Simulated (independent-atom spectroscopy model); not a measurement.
Simulated: specular X-ray reflectivity by Parratt recursion with Névot-Croce roughness and Henke factors; no beam divergence or background; θ is the grazing angle of incidence, not 2θ. Photon energy 6930.3 eV (λ = 1.7890 Å).

Q: A film of Cr lies on Al₂O₃ (density 3.95 g/cm³, roughness 0.32 nm). What thickness, density and surface roughness give this curve?

```csv
θ (°),log₁₀ R
0.08,-0.02
0.11,-0.03
0.14,-0.04
0.17,-0.06
0.2,-0.07
0.23,-0.08
0.26,-0.10
0.29,-0.13
0.32,-0.16
0.35,-0.22
0.38,-0.33
0.41,-0.60
0.44,-0.85
0.47,-1.06
0.5,-1.38
0.53,-1.40
0.56,-1.50
0.59,-1.81
0.62,-1.93
0.65,-1.85
0.68,-1.96
0.71,-2.27
0.74,-2.38
0.77,-2.25
0.8,-2.29
0.83,-2.56
0.86,-2.80
0.89,-2.66
0.92,-2.58
0.95,-2.74
0.98,-3.08
1.01,-3.11
1.04,-2.91
1.07,-2.92
1.1,-3.17
1.13,-3.50
1.16,-3.35
1.19,-3.18
1.22,-3.25
1.25,-3.57
```

A: The curve was made with thickness 34 nm, density 6.17 g/cm³ and roughness 0.58 nm. In a fit the fringe spacing fixes the thickness, the fringe contrast, and the critical angle where the film's is the higher one, the density, and the decay at high angle the roughness. Three successive clear minima on this grid, from 0.86° to 1.13°, give λ/(2Δsin θ) ≈ 38 nm without a refraction correction.
